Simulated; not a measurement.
Task: WO$_{3}$ in space group P6/mmm (No. 191; W on 3f, O on 6l, O on 3g) is relaxed with DFT-PBEsol with PAW potentials. What lattice parameters of the conventional cell result?

Result: a = 7.389 Å, c = 3.800 Å.

Task: Give the free coordinates with the occupied sites.

Result: In one choice of origin and axes:

| atom | site | symmetry | x | y | z |
|---|---|---|---|---|---|
| W | 3f | mmm | 0.0000 | 0.5000 | 0.0000 |
| O | 6l | mm2 | 0.2146 | 0.4291 | 0.0000 |
| O | 3g | mmm | 0.5000 | 0.5000 | 0.5000 |

Task: Is it a metal or does it have a gap at this level?

Result: A gap of 0.61 eV, indirect.

The workflow started from a Materials Project entry (that database holds measured and hypothetical structures alike); the Crystallography Open Database files this formula in space group No. 191, but the cells were not matched. Whether it is the stable phase at ambient conditions was not checked. Symmetry was held in the PBEsol relaxation; whether a distortion lowers the energy is not shown. No spin polarisation was allowed. No Hubbard U is applied. Spin–orbit coupling is left out wherever it is not named.

Potentials: the later of the program's two PAW sets.
